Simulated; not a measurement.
AlFe:
```xyz
2
Lattice="2.8743 0.0000 0.0000 0.0000 2.8743 0.0000 0.0000 0.0000 2.8743" Properties=species:S:1:pos:R:3 pbc="T T T"
Al     0.0000     0.0000     0.0000
Fe     1.4372     1.4372     1.4372
```
The run started spin-polarised and ended ferromagnetic.

Relaxed with PBE. Special points in fractions of this cell's reciprocal vectors: Γ (0.000, 0.000, 0.000); X (0.000, 0.500, 0.000); M (0.500, 0.500, 0.000); R (0.500, 0.500, 0.500).

Question: List the band energies nearest the Fermi level at these points for the unnamed program at the PBE level (PAW).

Answer: In eV from the Fermi level; about four levels below and three above (degenerate sets whole), none deeper than 8.9 eV; points with the same levels are listed once.

```tsv
k	below	above
Γ ↑	-2.51 -2.51 -0.37 -0.37 -0.37	6.32 6.32 6.32
X ↑	-1.88 -1.32 -1.32 -0.25	0.92 8.61 10.96 10.96
M ↑	-2.14 -2.14 -1.09 -1.09	0.47 3.23 4.06
R ↑	-3.63 -3.63 -3.63	0.52 0.52 2.92 2.92 2.92
Γ ↓	-2.17 -2.17	0.44 0.44 0.44
X ↓	-5.98 -1.48 -0.62 -0.62	0.58 1.39 8.51
M ↓	-2.15 -2.15 -0.35 -0.35	0.99 3.56 4.59
R ↓	-3.23 -3.23 -3.23	1.03 1.03 2.98 2.98 2.98
```

Space group Pm-3m (CsCl type). Symmetry was held in the PBE relaxation. Spin order of the final state: ferromagnetic, chosen from 4 collinear starts compared on coarse meshes (ties went to the first, and starts can fall back to one state), not a proven ground state.

Potentials: the later of the program's two PAW sets.
